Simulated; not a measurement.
Starting cell, TiO$_{2}$ (anatase):

```
TiO2
1.0
   -1.88489     1.88489     4.77588
    1.88489    -1.88489     4.77588
    1.88489     1.88489    -4.77588
Ti O
2 4
Direct
  0.50000   0.50000   0.00000
  0.25000   0.75000   0.50000
  0.29247   0.29247   0.00000
  0.04247   0.54247   0.50000
  0.45753   0.95753   0.50000
  0.70753   0.70753   0.00000
```

In this cell atom 6 (O, nearest neighbour Ti at 1.928 Å; its periodic images, 3.77 Å or more away, move with it) is moved by s along Cartesian [111], unit vector (0.577, 0.577, 0.577); all other atoms and the cell stay fixed.

The numbers are results of PBEsol (plane waves to 420 eV, PAW, scalar-relativistic), not measurements. k mesh 10×10×10 (Γ-centred), Fermi-Dirac smearing 0.05 eV. The energy includes the smearing's −TS. TiO2 is run without spin polarisation. TiO2 was relaxed with its symmetry unable to fall. ΔE is measured from the undisplaced structure.

Task: What ΔE (meV/cell) does the calculation give at s (Å) = -0.190, -0.114, -0.076, 0.152, 0.190?

Result: 
| s (Å) | ΔE (meV/cell) |
|---|---|
| -0.190 | 194.7 |
| -0.114 | 68.5 |
| -0.076 | 30.1 |
| 0.152 | 113.8 |
| 0.190 | 176.9 |

(For displaced atoms, the force is minus the slope of the energy, and its curvature is a force constant, which sets phonon frequencies.)
